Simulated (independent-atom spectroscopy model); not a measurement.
**SrCaPb₆: ion backscattering**

Material: SrCaPb₆, density 9.33 g/cm³ (from a DFT-relaxed cell). Calculated for a thin film: kinematic factor at the mean atomic weight, Rutherford cross section in the laboratory frame with L'Ecuyer screening, area = atoms × cross section. Energy loss, isotope splitting and nuclear resonances are left out, resolution is ideal, and atoms about as light as the ion give no peak.

Conditions: 2 MeV ⁴He ions, scattering angle 170°.

| energy (keV) | assignment | relative intensity | kinematic factor | cross section (b/sr) |
| --- | --- | --- | --- | --- |
| 1344 | Ca | 0.99 | 0.6718 | 0.515 |
| 1668 | Sr | 3.6 | 0.8340 | 1.88 |
| 1852 | Pb | 100.0 | 0.9262 | 8.68 |

Question: How do the shares of the listed intensity compare with the atomic fractions?

Answer: Pb: 95.6 % of the intensity, 75.0 % of the atoms; Sr: 3.4 % of the intensity, 12.5 % of the atoms; Ca: 0.9 % of the intensity, 12.5 % of the atoms. The Rutherford cross section grows roughly as Z².
